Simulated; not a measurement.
Polymorphs and borrowed structures of HfTlF5

HfTlF5 was placed in 3 structures, borrowed from other compounds or built from prototypes, and relaxed with PBEsol and then r2SCAN+rVV10 in a PAW code, symmetry kept. Energies are static, from a final single point; gaps are the least over its mesh and special points. The cells were built from prototypes, so some may not be known phases; spin polarisation is off.

```
                 start  ends in  volume (Å³/atom)  energy, r2SCAN+rVV10 (meV/atom)  gap, r2SCAN+rVV10 (eV)    shaken (PBEsol)
SiSnPd5 type (No. 123)   P4/mmm             14.01                              120                    0.64       falls 23 meV
 MgPPd5 type (No. 123)   P4/mmm             12.46                              366                    1.91      falls 407 meV
  AlCrF5 type (No. 71)     Immm             21.28                                0                    5.26  returns (7 atoms)
```
Energies count from the lowest cell; the last column tells what a randomly displaced small cell does when relaxed without symmetry, which tests only the distortions that fit it.

Of the symmetric cells the lowest is the one started from AlCrF5 type (No. 71), which ends in Immm (No. 71), 120 meV an atom below the next (SiSnPd5 type (No. 123)). Other structures, not tried here, could lie lower.

The cells shaken are PBEsol's, whose volumes can differ from those tabled by ten per cent. The falls are PBEsol's, in meV an atom on the shaken cell's own mesh; a cell that falls isn't a minimum, and its place in the table may change once it distorts.

The cells in order of energy (the first three):
- AlCrF5 type (No. 71): Immm, 21.28 Å³ an atom. Hf has 6 F at 1.96–2.07 Å; Tl has 6 F at 2.69–2.80 Å; F has 1 Hf at 1.98 Å and 2 Tl at 2.80 Å; F has 1 Hf at 1.96 Å and 1 Tl at 2.69 Å; F has 2 Hf at 2.07 Å.
- SiSnPd5 type (No. 123): P4/mmm, 14.01 Å³ an atom. Around Hf lie 8 F at 2.13 Å; around Tl lie 4 F at 2.55 Å; around F lie 4 Tl at 2.55 Å; around F lie 2 Hf at 2.13 Å.
- MgPPd5 type (No. 123): P4/mmm, 12.46 Å³ an atom. Hf is surrounded by 12 F at 2.26–2.49 Å; Tl is surrounded by 8 F at 2.75 Å; F is surrounded by 2 Hf at 2.26 Å and 2 Tl at 2.75 Å; F is surrounded by 4 Hf at 2.49 Å.

The lowest symmetric cell:
```yaml
crystal:
  lattice:
    - [-2.06855, 3.87082, 4.65137]
    - [2.06855, -3.87082, 4.65137]
    - [2.06855, 3.87082, -4.65137]
  atoms:
    - { symbol: Hf, position: [0.50000, 0.50000, 0.00000] }
    - { symbol: Tl, position: [0.00000, 0.00000, 0.00000] }
    - { symbol: F, position: [0.75622, 0.50000, 0.25622] }
    - { symbol: F, position: [0.24378, 0.50000, 0.74378] }
    - { symbol: F, position: [0.28893, 0.28893, 0.00000] }
    - { symbol: F, position: [0.71107, 0.71107, 0.00000] }
    - { symbol: F, position: [0.50000, 0.00000, 0.50000] }
```

Spin-orbit coupling is left out, which matters wherever the heavy atoms make up the band edges.

Wall time of the runs with 7 atoms in the input: r2SCAN+rVV10 single point (3 runs), 11 to 39 s each; r2SCAN+rVV10 relaxation (3 runs), 27 to 71 s each; PBEsol relaxation (6 runs), 29 s to 13 min each. They ran on 4 threads of Arm Neoverse V1. Launch command: `dft run input.yaml --threads 4 --pin off --max-ram 4608MiB --backend cpu --events-out ev --progress --plain --runs-dir out`. The times give a sense of scale, and aren't a controlled comparison. The hosts were shared, so the times are rough. The program was a development build.
